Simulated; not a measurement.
Rh:
```yaml
crystal:
  lattice:
    - [0.00000, 1.89009, 1.89009]
    - [1.89009, 0.00000, 1.89009]
    - [1.89009, 1.89009, 0.00000]
  atoms:
    - { symbol: Rh, position: [0.00000, 0.00000, 0.00000] }
```

Relaxed with PBEsol. Special points in fractions of this cell's reciprocal vectors: Γ (0.000, 0.000, 0.000); X (0.500, 0.000, 0.500); U (0.625, 0.250, 0.625); K (0.375, 0.375, 0.750); L (0.500, 0.500, 0.500); W (0.500, 0.250, 0.750).

Task: List the band energies nearest the Fermi level at these points for the unnamed program at the PBEsol level (PAW).

Result: In eV from the Fermi level; about four levels below and three above (degenerate sets whole), none deeper than 8.9 eV; … stands for higher levels left out; points with the same levels are listed once.

```
k                          below           above
-  -----------------------------  --------------
Γ  -3.20 -3.20 -3.20 -1.03 -1.03               …
X                    -6.54 -6.16  0.57 1.01 1.01
U        -5.71 -4.94 -2.16 -0.72          0.38 …
L              -6.33 -3.28 -3.28     0.59 0.59 …
W        -5.20 -3.95 -3.95 -1.25          1.02 …
```

Space group Fm-3m (fcc (Cu type)). The PBEsol relaxation kept the symmetry of its start. No spin polarisation was allowed. Spin–orbit coupling is left out wherever it is not named.

Potentials: the earlier of the program's two PAW sets. The files were generated under PBE; for other functionals the program regenerates the frozen cores, and for LDA and PBEsol the local potential too.
